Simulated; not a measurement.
Question: ScF$_{3}$ (ReO3 type, Pm-3m) is relaxed with the unnamed program at the PBE level (PAW). What lattice parameters of the conventional cell result?

Answer: a = 4.063 Å.

Question: Is it a metal or does it have a gap at this level?

Answer: A gap of 6.15 eV, indirect.

The workflow started from an entry of the Crystallography Open Database (COD, 300 K), which files this formula under 4 space groups. Its standing as an ambient phase is unchecked. Symmetry was held in the PBE relaxation; whether a distortion lowers the energy is not shown. The run is not spin-polarised.

Potentials: the later of the program's two PAW sets.
